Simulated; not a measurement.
TaS$_{2}$:
Space group P6₃/mmc (No. 194); a = 3.2827 Å, b = 3.2827 Å, c = 22.7958 Å, α = 90.00°, β = 90.00°, γ = 120.00°

| atom | site | symmetry | x | y | z |
|---|---|---|---|---|---|
| Ta | 2a | -3m. | 0.0000 | 0.0000 | 0.0000 |
| S | 4f | 3m. | 0.3333 | 0.6667 | 0.0675 |
| Ta | 2b | -6m2 | 0.0000 | 0.0000 | 0.2500 |
| S | 4f | 3m. | 0.6667 | 0.3333 | 0.1823 |

Relaxed at zero pressure with plane-wave PAW LDA.

The volume is raised by 6 % and shape and atoms relax at that volume. What pressure results, and how do the axes share the change?

-2.0 GPa; a 0.7 %, b 0.7 %, c 4.5 %; the energy rises by 8 meV/atom.

Give the new structure.


Space group P6₃/mmc (No. 194); a = b = 3.3055 Å, c = 23.8307 Å, α = β = 90.00°, γ = 120.00°

```
atom  site  symmetry       x       y       z
----  ----  --------  ------  ------  ------
Ta      2a      -3m.  0.0000  0.0000  0.0000
S       4f       3m.  0.3333  0.6667  0.0643
Ta      2b      -6m2  0.0000  0.0000  0.2500
S       4f       3m.  0.6667  0.3333  0.1853
```

The phase is kept; no other phase was compared at this pressure.

Space group P6_3/mmc. The start of the workflow was typed in or built on a structure type; the Crystallography Open Database files this formula in space group No. 194, but the cells were not matched. It is not the phase usual at ambient conditions (space group No. 164). The cell was relaxed with LDA under the symmetry of its start; its stability against distortions is not shown here. No spin polarisation was allowed. A crystal of weakly bound layers computed without a dispersion correction: the cell and the soft elastic constants depend strongly on that. Spin–orbit coupling is left out wherever it is not named.

Potentials: the earlier of the program's two PAW sets. The files were generated under PBE; for other functionals the program regenerates the frozen cores, and for LDA and PBEsol the local potential too.
